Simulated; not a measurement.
# Is this Ta2Al3Sn stable against decomposition?

Computed with an electronic-structure code, DFT PBE, scalar-relativistic, plane waves, PAW. All cells share a 420 eV cutoff and Γ-centred k meshes spaced at most about 0.3 Å⁻¹ (about 0.25 or finer for metals, 2π included). No spin polarisation.

Energies over the elements count from the elements' standard structures at the same level, with no fitted energy shifts. The references include grey tin.

These are static total energies at zero pressure. Spin–orbit coupling, which can matter for Ta, is left out.

The competitors are the elements and 4 reference phases of this chemical system (from databases or known types: Ta2Al, Ta3Sn, TaAl3, TaSn2), relaxed at the same level; other known phases may be missing.

The candidate was reached from: a relaxed cell, shaken at random and relaxed again.

```
Ta Al Sn
1.0
     5.10799    0.00000    0.00000
    -2.55399    4.42365    0.00000
     0.00000    0.00000    4.81294
Ta Al Sn
2 3 1
Direct
  0.33333 0.66667 0.50000
  0.66667 0.33333 0.50000
  0.37518 0.00000 0.00000
  0.00000 0.37518 0.00000
  0.62482 0.62482 0.00000
  0.00000 0.00000 0.50000
```

**Question.** Is it stable, and against what?

**Answer.** Not stable. Its formation energy is -0.063 eV/atom. The lowest competing mixture at this composition is this:

```tsv
phase	space group	source	share of atoms	ΔE_f (eV/atom)
Sn	-	element	0.1667	0.000
TaAl3	I4/mmm (No. 139)	COD	0.5333	-0.314
Ta2Al	P4_2/mnm (No. 136)	Materials Project	0.3000	-0.249
```

The mixture lies at -0.242 eV/atom, and the candidate lies 179 meV/atom above it. The candidate matches no cell in the subsets of the Crystallography Open Database and the Materials Project at hand. It is metastable at best. Whether it is a true minimum wasn't tested by phonons.
